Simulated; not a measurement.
Unnamed-code input:

Unnamed-code input:
```yaml
crystal:
  lattice:
    - [-1.6511653286, 1.6511653286, 1.6511653286]
    - [1.6511653286, -1.6511653286, 1.6511653286]
    - [1.6511653286, 1.6511653286, -1.6511653286]
  atoms:
    - { symbol: Nb, position: [0.0, 0.0, 0.0] }
kpoints:
  mp_grid: { grid: [17, 17, 17] }
  band_path:
    path:
      - [[0.0, 0.0, 0.0], [0.5, -0.5, 0.5], [0.0, 0.0, 0.5], [0.0, 0.0, 0.0], [0.25, 0.25, 0.25], [0.5, -0.5, 0.5]]  # Γ-H-N-Γ-P-H
      - [[0.25, 0.25, 0.25], [0.0, 0.0, 0.5]]  # P-N
    npoints: 18
hamiltonian:
  xc: r2scan
  pseudopotentials: { paw: { folder: ./paw }, kind: paw }
scf:
  n_extra_bands: 8
  convergence: { dr2_threshold: 0.0000000001 }
  occupations: { method: gaussian, width: 0.1 }
checkpoint: { write: metal.run }
output:
  forces: true
  stress: true
  eigenvalues: true
  cutoff_correction: 700 eV
  dos:
    e_range: [-15.0, 12.0]
    de: 0.05
    nscf_kmesh: { grid: [26, 26, 26] }
    projected: { site_lists: { cell: [Nb] } }
```

Output (shortened):

```
Pseudopotentials: kind: paw
Pseudopotential: Nb, paw, valence charge 13
Functional definition: r2SCAN
Crystal: 1 atoms, lattice volume = 18.007 Å³
Basis set: ecut = 500 eV, 459 PW (Γ), exchange–correlation on 96×96×96 points (64 copies of the dense FFT grid, shifted against one another)
Bands: 15, of which v1, the nominal top of the filled ones, is band 7 counted from 1 (6 counted from 0)
Symmetry: 48 space group operations
Space group: Im-3m (ITA 229), of the structure as read, at distance tolerance 2.6e-5 Å
k-points: 165 of 4913
PAW frozen core: Nb, regenerated for the run's functional
Initial density: superposition of atomic densities (chi_scale 0.1, normalization cell)
Initial wavefunctions: pseudopotential atomic-orbital guess
Eigensolver: davidson
Functional: x = r2scan, c = r2scan; τ floored in thin density (d = 2e-4 eV/Å³)
SCF iter   1: F=—  HF=-4563.998115 eV  |F-HF|=—  |Δ(HF+E_count)|=         —  Δρ=7.67e-2  dr2=1.24e0  dr2_τ=1.81e-2  ethr=3.10e-3  ⟨swp⟩=5.4  Hψ=13251  notcnv=0  defer=6
all-band conjugate gradients solve this SCF's bands
preconditioner: auto → none
SCF iter   2: F=—  HF=-4563.638741 eV  |F-HF|=—  |Δ(HF+E_count)|=   3.59e-1  Δρ=2.51e-2  dr2=6.02e-2  dr2_τ=3.79e-2  ethr=3.10e-3  ⟨swp⟩=2.4  Hψ=5730  notcnv=0  defer=413
SCF iter   3: F=—  HF=-4563.655030 eV  |F-HF|=—  |Δ(HF+E_count)|=   1.63e-2  Δρ=1.01e-2  dr2=6.93e-3  dr2_τ=8.23e-4  ethr=4.63e-4  ⟨swp⟩=3.0  Hψ=3759  notcnv=0  defer=413
SCF iter   4: F=—  HF=-4563.659023 eV  |F-HF|=—  |Δ(HF+E_count)|=   3.99e-3  Δρ=7.24e-4  dr2=3.40e-5  dr2_τ=6.32e-6  ethr=5.33e-5  ⟨swp⟩=2.0  Hψ=3126  notcnv=0  defer=413
SCF iter   5: F=—  HF=-4563.659068 eV  |F-HF|=—  |Δ(HF+E_count)|=   4.53e-5  Δρ=1.01e-4  dr2=1.09e-6  dr2_τ=2.69e-7  ethr=2.62e-7  ⟨swp⟩=2.5  Hψ=3052  notcnv=0  defer=413
SCF iter   6: F=—  HF=-4563.659068 eV  |F-HF|=—  |Δ(HF+E_count)|=   6.85e-7  Δρ=1.27e-5  dr2=1.37e-8  dr2_τ=1.30e-9  ethr=8.38e-9  ⟨swp⟩=2.4  Hψ=3169  notcnv=0  defer=413
SCF iter   7: F=-4563.659068 eV  HF=-4563.659068 eV  |F-HF|=9.09e-13  |Δ(HF+E_count)|=   8.42e-9  Δρ=6.63e-7  dr2=5.09e-11  dr2_τ=1.62e-11  ethr=1.00e-12  ⟨swp⟩=8.0  Hψ=12666  notcnv=0
SCF 1 converged in 7 iterations: F = -4563.659068 eV  dr2 = 5.09e-11
NSCF: frozen V_eff on 110 k-points
NSCF: frozen V_eff on 511 k-points
SCF converged after 7 iterations
Free energy (F): -4563.659068 eV
Harris-Foulkes:  -4563.659068 eV  (|F-HF|=9.09e-13)
Internal energy: -4563.651961 eV  (E = F + TS)
E sigma→0 (E₀):  -4563.655514 eV
Entropy (-TS):   -0.007107 eV (-7.107 meV/atom)
Estimated correction to a cutoff of 700 eV: -0.003221 eV
Fermi energy:    17.744984 eV
--- Per-component energies (eV) ---
  E_band       = -78.060312
  E_kinetic    = 372.572021
  E_local      = -644.505897  (includes V_loc(G=0)·N_el)
  E_nonlocal   = 94.745383
  E_hartree    = 213.618185
  E_xc         = -159.469288
  E_vxc        = -222.248979  (∫ρ·V_xc dr)
  E_paw        = -3099.515396  (= ΣΔE_a)
  E_vpaw       = -119.949860  (= ΣTr[D̂ρ^β])
  E_aug_tail   = 0.000023  (compensation charges beyond the density's cutoff)
  E_vtau       = 14.090462  (kinetic-family band-sum trace: ∫τ·v_τ [+ j·A + Jᵃ·Aᵃ] dr)
  E_ewald      = -1340.904561
  E_core_change = -0.192430  (= ΣΔE_core)
  E_smearing   = -0.007107  (= −TS)
  E_closure    = 0.000000  (closes the sum)
  Σ components = -4563.659068   (vs F -4563.659068, Δ=0.00e0)
  [band-id]    e_kinetic+e_local+e_nonlocal+2·e_hartree+e_vxc+e_vpaw+e_augmentation_tail+e_vtau = -78.060479   (vs E_band -78.060312, Δ=-1.67e-4)
--- Forces (eV/Å), atoms counted from 1 ---
  atom   1  Nb     0.00000000     0.00000000     0.00000000
  max |Σ_I F_I| component: 0.0 eV/Å
--- Stress (GPa, compression-positive) ---
        0.002108       0.000000       0.000000
        0.000000       0.002108       0.000000
        0.000000       0.000000       0.002108
  P = ⅓ Tr σ = 0.0021 GPa (0.021 kbar)
  The stress holds the Pulay correction. Without it, at fixed plane waves, as pw.x and ABINIT print it: P = -0.0815 GPa
  The stress includes an estimate of the error left by incomplete SCF convergence (largest component 0.0007 GPa).
--- Band table (eV; the first three rows and the last of 165) ---
  k-point 0: bands = ["-38.3909", "-12.9253", "-12.9253", "-12.9253", "11.4907", "18.1982", "18.1982", "18.1982", "21.3199", "21.3199", "32.5139", "32.5139", "32.5139", "43.8570", "43.8570"]
  k-point 1: bands = ["-38.3820", "-12.9782", "-12.9412", "-12.9258", "11.6410", "18.1035", "18.1743", "18.3407", "21.1715", "21.3188", "32.6375", "32.7725", "32.8538", "42.6528", "43.4522"]
  k-point 2: bands = ["-38.3563", "-13.1280", "-12.9864", "-12.9270", "12.0694", "17.8446", "18.0734", "18.7623", "20.8673", "21.3246", "32.9325", "33.5204", "33.6852", "40.9191", "42.4726"]
  k-point 164: bands = ["-37.9360", "-13.9106", "-13.9007", "-13.9007", "13.9040", "13.9278", "23.3238", "23.3238", "23.5499", "27.0811", "27.6532", "27.6532", "37.8363", "38.9684", "39.0274"]
  band table: 15 of 15 bands, residual norms ≤ 1.0e-3 eV
```

Cost: roughly 16 core-seconds on shared cores.

Symmetry was held in the r²SCAN relaxation. The run is not spin-polarised. Spin–orbit coupling is left out wherever it is not named.

Potentials: the earlier of the program's two PAW sets. The files were generated under PBE; for other functionals the program regenerates the frozen cores, and for LDA and PBEsol the local potential too.

The unnamed code is a plane-wave DFT program.
